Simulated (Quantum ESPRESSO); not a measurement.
Field gradients of CO2 from a PBE PAW density (pw.x of a modified build of Quantum ESPRESSO, JTH datasets) with the all-electron reconstruction of Petrilli and co-workers, 22.5 Ha, k-mesh 5×5×6 through Γ:

```
CELL_PARAMETERS angstrom
      4.76041     0.00000     0.00000
      0.00000     4.76041     0.00000
      0.00000     0.00000     3.80262
ATOMIC_POSITIONS crystal
  C  0.50000 0.50000 0.00000
  C  0.00000 0.00000 0.50000
  O  0.17346 0.17346 0.50000
  O  0.82654 0.82654 0.50000
  O  0.32654 0.67346 0.00000
  O  0.67346 0.32654 0.00000
```
The cell was made here from a computed Materials Project entry: strained by +2 % along the unique axis and by -1 % across it, atoms relaxed (PBE without dispersion, pw.x of Quantum ESPRESSO, symmetry kept). The parent is CO2 in P4₂/mnm; whether this form has been observed was not checked. Stability against distortions was not tested.

Vzz is the sum of three terms, each taken along its main axis: the smooth valence density, the ions (nucleus and frozen core) with the augmentation charges of all other spheres, and the all-electron minus smooth density in the atom's own sphere. The split hangs on the datasets.  Cores are frozen. Against all-electron runs on small test molecules, this scheme's |Vzz| missed by +9 % on C, −2 to +6 % on O.

```json
[
 {"site": "C (atoms 1, 2)", "smooth valence density": "-2.136", "ions and other spheres": "1.930", "own sphere": "[?]", "Vzz (a.u.)": "[?]"},
 {"site": "O (atoms 3, 4, 5, 6)", "smooth valence density": "-0.574", "ions and other spheres": "0.813", "own sphere": "[?]", "Vzz (a.u.)": "[?]"}
]
```

**Question.** Some entries are withheld; supply them.

**Answer.** 
- C (atoms 1, 2), own sphere: -0.307
- C (atoms 1, 2), Vzz (a.u.): -0.513
- O (atoms 3, 4, 5, 6), own sphere: 0.490
- O (atoms 3, 4, 5, 6), Vzz (a.u.): 0.729
